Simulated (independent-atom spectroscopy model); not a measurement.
Calculated for a thin film: kinematic factor at the mean atomic weight, Rutherford cross section in the laboratory frame with L'Ecuyer screening, area = atoms × cross section. Energy loss, isotope splitting and nuclear resonances are left out, resolution is ideal, and atoms about as light as the ion give no peak. Conditions: 2 MeV ⁴He ions, scattering angle 120°.

Question: Which composition gives this spectrum?

```
energy (keV)  relative intensity
        1423                62.8
        1469                13.1
        1738               100.0
        1801                87.5
```

In this model the signal per atom, relative to the largest, is 0.120 for the peak at 1423, 0.150 for the peak at 1469, 0.571 for the peak at 1738, 1.00 for the peak at 1801.

A. KRb₂InCl₆
B. K₂Rb₂In₃Cl₆
C. K₂Rb₂InCl₅
D. K₂RbInCl₆

Answer: A. Assignments: 1423 Cl, 1469 K, 1738 Rb, 1801 In. Intensity over signal per atom gives Cl 62.8/0.120 ≈ 530, K 13.1/0.150 ≈ 88, Rb 100.0/0.571 ≈ 180, In 87.5/1.00 ≈ 88, in the ratio 6 : 1 : 2 : 1.
